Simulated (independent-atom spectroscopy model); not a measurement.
**Ion backscattering of CrAuS₂**

Material: CrAuS₂, density 6.925 g/cm³ (from a cell in the Crystallography Open Database). Simulated ion backscattering from a thin film (Rutherford cross sections with L'Ecuyer screening, mean atomic weights, no energy loss or resonances); ideal resolution, and atoms about as light as the ion give no peak.

Input settings:

```yaml
task: "rbs"
elements: ["Cr", "Au", "S"]
counts: [1, 1, 2]
density: 6.925   # g/cm^3
ion: "He"
ion_energy: 1.0   # MeV
scattering_angle: 170   # deg
```

Conditions: 1 MeV ⁴He ions, scattering angle 170°.

```
energy (keV)  assignment  relative intensity  kinematic factor  cross section (b/sr)
         608           S                 8.2            0.6076                  1.30
         736          Cr                 9.4            0.7362                  2.97
         922          Au               100.0            0.9225                  31.7
```

Q: How do the shares of the listed intensity compare with the atomic fractions?

A: Au: 85.0 % of the intensity, 25.0 % of the atoms; Cr: 8.0 % of the intensity, 25.0 % of the atoms; S: 7.0 % of the intensity, 50.0 % of the atoms. The Rutherford cross section grows roughly as Z².
